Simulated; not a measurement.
NbIr:
```
CELL_PARAMETERS angstrom
      2.87201     0.00000     0.00000
      0.00000     2.87201     0.00000
      0.00000     0.00000     3.89320
ATOMIC_POSITIONS crystal
  Nb 0.50000 0.50000 0.50000
  Ir 0.00000 0.00000 0.00000
```

Relaxed with PBE. Special points in fractions of this cell's reciprocal vectors: Γ (0.000, 0.000, 0.000); X (0.000, 0.500, 0.000); M (0.500, 0.500, 0.000); Z (0.000, 0.000, 0.500); R (0.000, 0.500, 0.500); A (0.500, 0.500, 0.500).

**Question.** List the band energies nearest the Fermi level at these points for PBE (plane waves, PAW).

**Answer.** In eV from the Fermi level; about four levels below and three above (degenerate sets whole), none deeper than 8.9 eV; points with the same levels are listed once.

```tsv
k	below	above
Γ	-2.19 -2.19 -0.94 -0.28	1.45 3.71 4.29
X	-1.78 -1.73 -1.51 -1.00	1.14 2.59 2.66
M	-5.86 -5.77 -5.16 -5.16	1.35 1.99 2.80 2.80
Z	-1.94 -1.30 -1.30 -0.06	0.93 1.73 1.73
R	-2.55 -2.52 -2.29 -0.44	0.48 1.19 1.59
A	-3.37 -3.37 -2.08 -2.08 -1.27	1.36 2.43 5.75
```

Space group P4/mmm (L1₀ or tetragonal B2). The first step of the workflow began from a Materials Project structure, measured or hypothetical; the Crystallography Open Database files this formula in space group No. 123, but the cells were not matched. Its standing as an ambient phase is unchecked. The PBE relaxation kept the symmetry of its start; whether a distortion lowers the energy is not shown. No spin polarisation was allowed. Spin–orbit coupling is left out wherever it is not named.

Potentials: the later of the program's two PAW sets.
